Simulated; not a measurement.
According to the unnamed program at the PBE level (PAW), NaGa4 in the tetragonal phase (I4/mmm; Na on 2a, Ga on 4d, Ga on 4e) relaxes to a = 4.275 Å, c = 11.338 Å. Its formation energy from the elements is -0.15 eV/atom, with no fitted shifts.

Electronic character: metallic (no gap).

The workflow started from a Materials Project entry (that database holds measured and hypothetical structures alike); the Crystallography Open Database files this formula in space group No. 139, but the cells were not matched. Its standing as an ambient phase is unchecked. Symmetry was held in the PBE relaxation; whether a distortion lowers the energy is not shown. Axis ratios of metals converge slowly with the k-mesh, so a and c are less sure than the volume. The references are the lowest solids computed at this level, not always the standard phases. Spin–orbit coupling is left out wherever it is not named.

Potentials: the later of the program's two PAW sets.
